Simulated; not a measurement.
NaF (zinc blende, space group No. 216) at seven volumes, PBE (plane waves, PAW), scaled uniformly. One row is withheld.

```csv
V (Å³/atom),P (GPa),gap on the k-mesh (eV)
15.581,3.74,5.76
16.094,2.28,5.65
16.608,1.05,5.55
17.122,0.01,5.45
17.635,-0.88,5.36
18.149,?,?
18.663,-2.28,5.18
```

Q: Fit the shown pressures and predict the withheld one.

A: P = (3/2)B₀(x^(7/2) − x^(5/2))[1 + (3/4)(B′ − 4)(x − 1)] with x = (V₀/V)^(2/3). Least squares on the six rows gives V₀ = 17.125 Å³/atom, B₀ = 32.0 GPa, B′ = 4.44. At V = 18.149, x = 0.9620 and P = -1.63 GPa. The run itself gave -1.64 GPa.

Q: Do the same for the gap.

A: A parabola in y = ln(V/V₀) gives E_g = 5.45 + (-3.2)y + (1)y² eV; at y = 0.0581 that is 5.27 eV. The run gave 5.27 eV.

Space group F-43m (zinc blende). The start of the workflow was typed in or built on a structure type; neither database checked (COD, Materials Project) lists it. It is not the phase usual at ambient conditions (space group No. 225). The cell was relaxed with PBE under the symmetry of its start; its stability against distortions is not shown here.

Potentials: the later of the program's two PAW sets.
